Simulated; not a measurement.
Crystals of one structure type (rock salt) and one family of elements, relaxed and computed with LDA (plane waves, PAW).

| crystal | V (Å³/atom) | K_Hill (GPa) |
|---|---|---|
| ScAs | 19.19 | 98.9 |
| YAs | 23.11 | 88.0 |
| ScBi | 25.34 | 69.7 |
| LuSb | 26.05 | 72.9 |
| LaAs | 27.87 | 75.2 |
| LaSb | 32.78 | 60.7 |
| LaBi | 34.36 | ? |

Fit a straight line to ln K against ln V and predict the withheld value.

Least squares on the 6 shown rows: ln K = -0.91 × ln V + (7.281), with a scatter of 5 %. For LaBi this gives 58.1. The run itself gave 56.4, within the scatter.

Standing as an ambient phase not checked: ScAs, rock salt; YAs, rock salt; ScBi, rock salt; LuSb, rock salt; LaAs, rock salt; LaSb, rock salt; LaBi, rock salt. All cells were relaxed under the symmetry of their starts (and spin orders); stability against distortions was not tested throughout. Rows with no word on spin ran without spin polarisation. Spin–orbit coupling is left out wherever it is not named.

Potentials: the later of the program's two PAW sets.
